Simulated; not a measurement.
A comparison from first-principles data. The layers that confine heat around a phase-change memory cell, and thermal barrier coatings, want the lowest attainable thermal conductivity.

The yardstick is MgO. High-temperature limit of the Cahill–Pohl model. A layer 10 nm thick carries 2 GW/m².

Methods, by column: v_l, v_t, Young's modulus: r²SCAN, elastic tensor, Hill average; volume per atom: r²SCAN, relaxed cell; gap: r²SCAN.

Runs started from generated or typed cells of the structure named: ZnSiP2; MgO. Not checked to be the ambient phase: ZnS (P6₃mc, hP16). No claim is made that these are known or stable phases: CdZn3Se4 (P-43m, cP8). Spin–orbit coupling is left out unless named; in separate runs it moves the gap by CdZn3Se4 (P-43m, cP8) −0.12 eV (r²SCAN); it moves the gap of ZnSnP2 by under 0.05 eV.

```
crystal                     v_l (km/s)  v_t (km/s)  V (Å³/atom)  Young's modulus (GPa)  E_g (eV)
--------------------------  ----------  ----------  -----------  ---------------------  --------
ZnSnP2 (chalcopyrite)             5.40        3.11        22.60                    109      1.25
CdZn3Se4 (P-43m, cP8)             4.19        2.15        24.17                   65.5      1.58
ZnSiP2 (chalcopyrite)             7.13        4.19        18.92                    148      1.56
ZnS (P6₃mc, hP16)                 5.52        2.94        19.57                   93.0      2.72
MgO (rock salt), reference        9.82        6.12         9.29                    319      5.69
```

Working rules: κ_min = k_B n^(2/3)(v_l + 2v_t)/2.48 = 0.5567 (v_l + 2v_t)/V^(2/3); drop = flux × thickness/κ_min; relative value = κ_min/κ_min,ref.

Compute κ_min, temperature drop and relative κ_min for ZnSnP2, showing the steps.


κ_min = 0.5567 × (5.40 + 2 × 3.11)/22.60^(2/3) = 0.809 W/(m·K); temperature drop: 2 GW/m² × 10 nm/0.809 = 25 K; relative κ_min: 0.809/2.779 = 0.29.

Rank all rows by relative κ_min, lowest first.

The same steps for every row:

| crystal | κ_min (W/(m·K)) | temperature drop (K) | κ_min (relative) |
|---|---|---|---|
| ZnSnP2 (chalcopyrite) | 0.809 | 25 | 0.29 |
| CdZn3Se4 (P-43m, cP8) | 0.565 | 35 | 0.20 |
| ZnSiP2 (chalcopyrite) | 1.216 | 16 | 0.44 |
| ZnS (P6₃mc, hP16) | 0.874 | 23 | 0.31 |
| MgO (rock salt), reference | 2.779 | 7.2 | 1.00 |

Ranking by relative κ_min, lowest first: CdZn3Se4 (P-43m, cP8) (0.20 ± 0.0045), ZnSnP2 (0.29 ± 0.0065), ZnS (P6₃mc, hP16) (0.31 ± 0.0070), ZnSiP2 (0.44 ± 0.0098), MgO (1.00 ± 0.022). The ± follows from allowances picked for this note (v_l 3 %, v_t 3 %, volume per atom 1 %), carried to first order and added in quadrature, each row's own inputs moving alone; ≈ joins neighbours closer than their two ± added in quadrature. On this figure 4 of 4 candidates do clearly better than the reference.

κ_min estimates the floor for disordered forms near or above the Debye temperature; it is no prediction for the crystal, which as a rule conducts more, and far more where bonds are stiff. Only crystals with gaps over 1.2 eV at this level were drawn, so that electrons carry little heat when undoped. Where several phases of a formula are at hand, those over 0.1 eV/atom above the lowest were not drawn (by r²SCAN where it compared them, else by the largest value; a layered or molecular lowest phase counts only with a dispersion term); other phases could lie lower still. Crystals of Pb, Bi, Tl or Hg, those whose gap spin–orbit coupling moves by over 0.3 eV, and those of Te, I or Sb with no such test at hand were not drawn. Rows were sampled with a lean to familiar crystals, related or not, whatever their agreement with measurement; tables with many equal figures were not kept. Limits of the draw: no hydrogen; for moduli and speeds, an anisotropy index under 2.5, no layered crystals; no unfamiliar magnets, and cubic perovskites only if shown or known to be stable. As a rule kept out of such tables: 4f compounds, open-shell compounds run without a Hubbard term, cells found unstable in the tests at hand, cells close to a higher symmetry, and runs set to a pressure or over 12 % in volume from the crystal's fullest run.
